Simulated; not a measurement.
**LuH2: reading a single point**

```xyz
3
Lattice="0.0000 2.4573 2.4573 2.4573 0.0000 2.4573 2.4573 2.4573 0.0000" Properties=species:S:1:pos:R:3 pbc="T T T"
Lu    0.0000    0.0000    0.0000
H     1.2286    1.2286    1.2286
H     3.6859    3.6859    3.6859
```

Method: PBEsol, no spin polarisation; PAW, plane waves to 420 eV, 12×12×12 Γ-centred mesh, fermi-dirac occupations (width 0.0708 eV), atoms fixed.

**Question.** What happens at the Fermi level?

**Answer.** It is a metal, with about 0.58 states/eV a cell as the mean within 0.25 eV of the Fermi level, mostly Lu d (93 %).

**Question.** What is the formation energy?

**Answer.** -0.75 eV an atom against the elements' usual phases (free molecules for gases, crystals otherwise, with no correction for O₂ or N₂), so it is bound against them; other compounds may still compete. Relaxing would lower it.

**Question.** What does the stress say?

**Answer.** The pressure is 2.7 GPa (compression positive), so with the atoms held at these fractions the cell would first expand.

**Question.** What do density and ELF say about some of the short contacts?

**Answer.** Lu–H at 2.13 Å: least valence density 0.29 e/Å³ and ELF 0.17 there. H–H at 2.46 Å: least valence density 0.14 e/Å³ and ELF 0.16 there. Both are smooth PAW fields, read partly inside the augmentation spheres.

**Question.** Give the Bader charges.

**Answer.** Bader charges in e: Lu +1.52, H -0.76. In the mean Lu gives up most and H takes most.

**Question.** Are the atoms at rest?

**Answer.** The forces vanish by the symmetry of the sites.

Origin: a known structure type with other elements, at an estimated volume, so it need not be a known compound.

The run behind this (3 atoms in its input) took 19 s of wall time on one thread (processor not recorded). The program was a development build.
